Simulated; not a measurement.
Mg₂Ge (anti-fluorite)

```yaml
crystal:
  lattice:
    - [0.00000, 3.18355, 3.18355]
    - [3.18355, 0.00000, 3.18355]
    - [3.18355, 3.18355, 0.00000]
  atoms:
    - { symbol: Ge, position: [0.00000, 0.00000, 0.00000] }
    - { symbol: Mg, position: [0.25000, 0.25000, 0.25000] }
    - { symbol: Mg, position: [0.75000, 0.75000, 0.75000] }
```

Grid over V/V₀ and (c/a)/(c/a)₀, subscript 0 meaning the relaxed cell; the conventional c axis lies along z; no internal relaxation.

The numbers are results of r2SCAN (plane waves to 500 eV, PAW, scalar-relativistic), not measurements. k mesh 9×9×9 (Γ-centred), Fermi-Dirac smearing 0.05 eV. E stands for the smeared free energy. Mg2Ge was relaxed with its symmetry unable to fall. The zero of ΔE is the relaxed starting cell.

**Question.** Predict the ΔE (kJ/mol of atoms) at all points of the grid V/V₀ = 0.960, 0.980, 1.000, 1.020, 1.040 by (c/a)/(c/a)₀ = 0.920, 0.960, 1.000, 1.040, 1.080.

**Answer.** ΔE (kJ/mol of atoms), with V/V₀ across and (c/a)/(c/a)₀ down:

```csv
(c/a)/(c/a)₀ \ V/V₀,0.960,0.980,1.000,1.020,1.040
0.920,3.69,3.20,3.02,3.14,3.52
0.960,1.36,0.88,0.73,0.87,1.26
1.000,0.62,0.15,0.00,0.14,0.54
1.040,1.31,0.84,0.69,0.82,1.22
1.080,3.33,2.84,2.68,2.80,3.18
```

(A scan under strain: stresses follow from slopes of the energy per volume, elastic moduli from its curvatures.)
